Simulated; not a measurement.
# Computed properties of SiGe

SiGe:
```
CELL_PARAMETERS angstrom
      3.91972     0.00000     0.00000
      0.00000     3.92555     0.00000
      0.00000     0.00000     5.53403
ATOMIC_POSITIONS crystal
  Si 0.75000 0.00000 0.88024
  Si 0.25000 0.00000 0.11976
  Ge 0.25000 0.50000 0.36916
  Ge 0.75000 0.50000 0.63084
```

Space group Pmma (No. 51); conventional cell a = 3.920 Å, b = 3.926 Å, c = 5.534 Å, α = β = γ = 90.00°.

Method: plane-wave PAW PBEsol. The cell and atoms are relaxed at this level. Other levels are named where they apply.

**Cell and energy**

Volume per atom: 21.29 Å³
Density: 3.93 g/cm³
Formation energy from the elements (no fitted shifts): 0.013 eV/atom

**Electronic structure**

* **Band gap**: 0.27 eV (indirect)
* **Valence-band maximum**: at Γ
* **Conduction-band minimum**: on the S–Y line, 5 % of the way from S (k = 0.477, 0.500, 0.000) (2 equivalent valleys)
* **Smallest direct gap on the standard path**: 0.48 eV
* **Electron effective mass**: 0.30, 0.42, 0.62 mₑ (principal values)
* **Electron effective mass with spin–orbit coupling**: 0.30, 0.42, 0.62 mₑ (principal values)
* **Weight of the conduction-edge state by species (Voronoi cells)**: Ge 50 %, Si 50 %
* **Hole effective mass**: 0.058, 0.23, 2.0 mₑ (principal values)
* **Hole effective mass with spin–orbit coupling**: 0.071, 0.22, 0.25 mₑ (principal values)
* **Weight of the valence-edge state by species (Voronoi cells)**: Ge 58 %, Si 42 %
* **Gap with spin–orbit coupling**: 0.23 eV

**Mechanics**

- Bulk modulus (Birch–Murnaghan fit): 81.1 GPa
- Pressure derivative B′: 4.5
- Elastic constants (relaxed ions, GPa): C11 = 165, C22 = 165, C33 = 136, C12 = 26.8, C13 = 52.5, C23 = 53.9, C44 = 67.8, C55 = 67.9, C66 = 42.2
- Mechanical stability: stable (all eigenvalues of C positive)
- Hill bulk and shear moduli: 81.3 and 56.2 GPa
- Young's modulus: 137 GPa
- Poisson's ratio: 0.22
- Debye temperature from the elastic constants: 449 K

**Phonons**

- Highest zone-centre frequency (without LO–TO term) = 480 cm⁻¹
- Zone-centre stability = no imaginary mode at Γ

The start of the workflow was typed in or built on a structure type; neither database checked (COD, Materials Project) lists it. Whether it is the stable phase at ambient conditions was not checked. The PBEsol relaxation kept the symmetry of its start. The references are the lowest solids computed at this level, not always the standard phases. Scalar-relativistic: spin–orbit coupling is off unless named, which matters more the heavier the elements.

Potentials: the earlier of the program's two PAW sets. The files were generated under PBE; for other functionals the program regenerates the frozen cores, and for LDA and PBEsol the local potential too.
